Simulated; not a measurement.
TaSe2 in space group P6_3/mmc (No. 194; Ta on 2c, Se on 4f) is relaxed with PBEsol in a plane-wave PAW code. What lattice parameters of the conventional cell result?

a = 3.417 Å, c = 13.018 Å.

Give the free coordinates with the occupied sites.

In one choice of origin and axes:

```csv
atom,site,symmetry,x,y,z
Ta,2c,-6m2,0.3333,0.6667,0.2500
Se,4f,3m.,0.6667,0.3333,0.1217
```

Is it a metal or does it have a gap at this level?

No gap at this level.

The workflow started from a Materials Project entry (that database holds measured and hypothetical structures alike); the Crystallography Open Database files this formula in space group No. 194, but the cells were not matched. Its standing as an ambient phase is unchecked. The PBEsol relaxation kept the symmetry of its start; its stability against distortions is not shown here. The workflow began spin-polarised and lost its moments. A crystal of weakly bound layers computed without a dispersion correction: the cell and the soft elastic constants depend strongly on that. Spin–orbit coupling is left out wherever it is not named.

Potentials: the later of the program's two PAW sets.
